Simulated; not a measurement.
Reading a calculation: RbAcTe2 (NaFeO2-type structure)

The computed numbers are results of LDA, scalar-relativistic (no spin polarisation) in a plane-wave PAW code at 600 eV, 6×6×6 k-mesh, Gaussian smearing of 0.05 eV. The datasets are the program's generated set soft_2.

This is a trial structure made by placing the elements on a prototype's sites, so it needn't be the stable form.

The relaxed structure (symmetry read at 0.01 Å). It takes space group R-3m (No. 166, trigonal). Conventional cell: a = 4.760 Å, b = 4.760 Å, c = 24.716 Å, α = 90.00°, β = 90.00°, γ = 120.00°. Rb (site symmetry -3m) has 6 Te at 3.60 Å as nearest neighbours. Ac (site symmetry -3m) is surrounded by 6 Te at 3.29 Å. Te (site symmetry 3m) is surrounded by 3 Ac at 3.29 Å and 3 Rb at 3.60 Å. (Shells end 15 % past the nearest neighbour.)

Results at this level of theory:

| Item | Value |
| --- | --- |
| Volume | 40.41 Å³/atom |
| Band gap | 1.66 eV |
| Smallest direct gap | 2.01 eV |
| f electrons (orthogonalised atomic orbitals) | Ac 0.48 |
| Formation energy from the elements (0 K, uncorrected) | -1.47 eV/atom |

**Question.** Should it be a metal or an insulator?

**Answer.** Formal charges Rb⁺, Ac³⁺, Te²⁻ balance and leave closed shells on every ion, so a band insulator is expected, and the gap is 1.66 eV.

**Question.** What kind of gap is it?

**Answer.** It is indirect: 1.66 eV, against 2.01 eV for the smallest direct gap. Within 0.6 eV of the edges the projected states are 87 % Te 5p at the top of the valence band and 78 % Ac 6d at the bottom of the conduction band. Crossing the gap moves an electron from the anion's filled p shell to the metal's empty orbitals, as in polar semiconductors.

Shannon's ionic radii give a check on the bond lengths: Rb⁺ with 6 neighbours 1.52 Å + Te²⁻ 2.21 Å = 3.73 Å against a computed mean of 3.60 Å; Ac³⁺ with 6 neighbours 1.12 Å + Te²⁻ 2.21 Å = 3.33 Å against a computed mean of 3.29 Å. The largest miss is -4 %; bonds shorter than the sum are usual where the bond is partly covalent, as with large, soft anions.

Semilocal functionals underestimate band gaps, commonly by a third or more. For elements this heavy, spin–orbit coupling would shift levels and gaps; it isn't included here.

Run time: the LDA single point behind this (4 atoms in its input) needed 55 s of wall time on 4 threads of Arm Neoverse N1, with a peak memory of 1.3 GiB. Command: `dft run input.yaml --threads 4 --pin off --max-ram 4096MiB --backend cpu --events-out ev --progress --plain --runs-dir out`. The host was shared, and the program was a development build.
